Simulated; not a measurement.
Data:

ZnSiP$_{2}$:
```
ZnSiP2
1.0
   -2.70140     2.70140     5.23234
    2.70140    -2.70140     5.23234
    2.70140     2.70140    -5.23234
Zn Si P
2 2 4
Direct
  0.75000   0.25000   0.50000
  0.00000   0.00000   0.00000
  0.25000   0.75000   0.50000
  0.50000   0.50000   0.00000
  0.14491   0.12500   0.51991
  0.60509   0.62500   0.48009
  0.37500   0.85509   0.98009
  0.87500   0.39491   0.01991
```

This is the HSE06-relaxed structure.

### Question
All from HSE06 in a plane-wave PAW code, unless another level is named. Estimate the band gap.

### Answer
2.00 eV (direct).

### Question
What about the valence-band maximum?

### Answer
at Γ.

Space group I-42d (chalcopyrite). Symmetry was held in the HSE06 relaxation. The hybrid was solved on a coarse mesh, the path and, where they were found, the r²SCAN edge points; its band edges are the extreme levels among these.

Potentials: the later of the program's two PAW sets.
